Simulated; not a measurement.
NaBi:
```xyz
2
Lattice="3.3908 0.0000 0.0000 0.0000 3.3908 0.0000 0.0000 0.0000 4.9068" Properties=species:S:1:pos:R:3 pbc="T T T"
Na     1.6954     1.6954     2.4534
Bi     0.0000     0.0000     0.0000
```

Relaxed with r²SCAN. Special points in fractions of this cell's reciprocal vectors: Γ (0.000, 0.000, 0.000); X (0.000, 0.500, 0.000); M (0.500, 0.500, 0.000); Z (0.000, 0.000, 0.500); R (0.000, 0.500, 0.500); A (0.500, 0.500, 0.500).

Task: List the band energies nearest the Fermi level at these points for r²SCAN (plane waves, PAW).

Result: In eV from the Fermi level; about four levels below and three above (degenerate sets whole), none deeper than 8.9 eV; points with the same levels are listed once.

```json
[
 {"k": "Γ", "below": "-2.26", "above": "0.82 3.22 3.22"},
 {"k": "X", "below": "-4.53 -0.46", "above": "3.42 4.87 4.96"},
 {"k": "M", "below": "-2.75 -2.75", "above": "1.54 2.91 6.07"},
 {"k": "Z", "below": "-4.37", "above": "3.39 3.39 6.91"},
 {"k": "R", "below": "-4.20 -2.20", "above": "1.76 5.20 9.08"},
 {"k": "A", "below": "-8.88 -2.55 -2.55 -0.22", "above": "3.49 3.99 3.99"}
]
```

Space group P4/mmm (L1₀ or tetragonal B2). The first step of the workflow began from a Materials Project structure, measured or hypothetical; the Crystallography Open Database copy checked does not list it. With Na and Bi taken as one species the cell has the higher symmetry Fm-3m, so it may be an ordered model of a mixed-site phase. Its standing as an ambient phase is unchecked. Symmetry was held in the r²SCAN relaxation; whether a distortion lowers the energy is not shown. Scalar-relativistic: spin–orbit coupling is off unless named, which matters more the heavier the elements.

Potentials: the later of the program's two PAW sets.
